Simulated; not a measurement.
Each is relaxed and computed with DFT-r²SCAN with PAW potentials. Which is the only metal?
A) CrB4, Immm (Cr on 2a, B on 8l)
B) BAs, P6_222 (B on 3d, As on 3c)
C) SiB3, Imma (Pearson symbol oI64)
D) BN, wurtzite

A, CrB4, Immm (Cr on 2a, B on 8l). CrB4: metal; BAs: gap 0.67 eV (indirect); SiB3: gap 1.54 eV (indirect); BN: gap 5.75 eV (indirect). Typed or built starts, not in the databases checked: BAs, P6_222 (B on 3d, As on 3c). Not the usual ambient phase: BAs, P6_222 (B on 3d, As on 3c); BN, wurtzite. Standing as an ambient phase not checked: CrB4, Immm (Cr on 2a, B on 8l); SiB3, Imma (Pearson symbol oI64). All cells were relaxed under the symmetry of their starts (and spin orders); stability against distortions was not tested throughout. Rows with no word on spin ran without spin polarisation. Spin–orbit coupling is left out wherever it is not named.

Potentials: the later of the program's two PAW sets.
